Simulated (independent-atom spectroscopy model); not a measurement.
Calculated: angle-resolved photoelectron peak ratio of a uniform film on a substrate, with effective attenuation lengths from TPP-2M inelastic mean free paths (nominal band gaps) corrected for elastic scattering by the single-scattering albedo, Dirac-Hartree-Slater cross sections, magic-angle geometry in the dipole approximation. Angles are from the surface normal. Film Au (18.04 g/cm³) on Si (2.33 g/cm³), photon energy 9251.7 eV, peaks Au 3p3/2 (film) and Si 1s (substrate).

Attenuation lengths: 4.72 nm for the film peak in the film, 5.31 nm for the substrate peak in the film and 12.1 nm in the substrate.

Question: The model is R = R∞·[1 − exp(−d/(L_f cos θ))]/exp(−d/(L_s cos θ)), with L_f and L_s the lengths of the film and substrate peaks in the film, and R∞ = 2.578 the ratio of the two bulk signals. How thick is the film?

```
emission angle (°)  film/substrate ratio
                 0                 0.197
                10                 0.200
                20                 0.210
                30                 0.228
                40                 0.259
                45                 0.282
                50                 0.311
                55                 0.351
```

Answer: d = 0.35 nm. At normal emission 1 − exp(−d/L_f) = 0.0715 and exp(−d/L_s) = 0.936, which gives R ≈ 0.197.
